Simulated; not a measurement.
Consider the following.

MnF₂:
```cif
data_F4Mn2
_chemical_formula_sum 'Mn2 F4'
_space_group_name_H-M_alt 'P 1'
_space_group_IT_number 1
_cell_length_a 4.85358
_cell_length_b 4.85358
_cell_length_c 3.27309
_cell_angle_alpha 90.000
_cell_angle_beta 90.000
_cell_angle_gamma 90.000
loop_
_space_group_symop_operation_xyz
  'x, y, z'
loop_
_atom_site_label
_atom_site_type_symbol
_atom_site_fract_x
_atom_site_fract_y
_atom_site_fract_z
_atom_site_occupancy
Mn1 Mn 0.50000 0.50000 0.50000 1
Mn2 Mn 0.00000 0.00000 0.00000 1
F1 F 0.30309 0.30309 0.00000 1
F2 F 0.69691 0.69691 0.00000 1
F3 F 0.19691 0.80309 0.50000 1
F4 F 0.80309 0.19691 0.50000 1
```
The run started spin-polarised and ended antiferromagnetic, with the two Mn moments of the cell antiparallel.

This is the PBEsol-relaxed structure.

Question: All from DFT-PBEsol with PAW potentials, unless another level is named. Predict the smallest direct gap on the standard path.

Answer: 2.11 eV.

Question: Predict the band gap.

Answer: 2.04 eV (indirect).

Question: What about the conduction-band minimum?

Answer: at Γ.

Question: What about the valence-band maximum?

Answer: at S.

Space group P4_2/mnm (rutile). Symmetry was held in the PBEsol relaxation, as lowered by the spin order; of distortions, only those at the zone centre were tested. Spin order of the final state: antiferromagnetic, chosen from 5 collinear starts compared on coarse meshes (ties went to the first, and starts can fall back to one state), not a proven ground state. No Hubbard U is applied. Point labels and valley counts follow the cell and symmetry of the run, lower than the named group.

Potentials: the later of the program's two PAW sets.
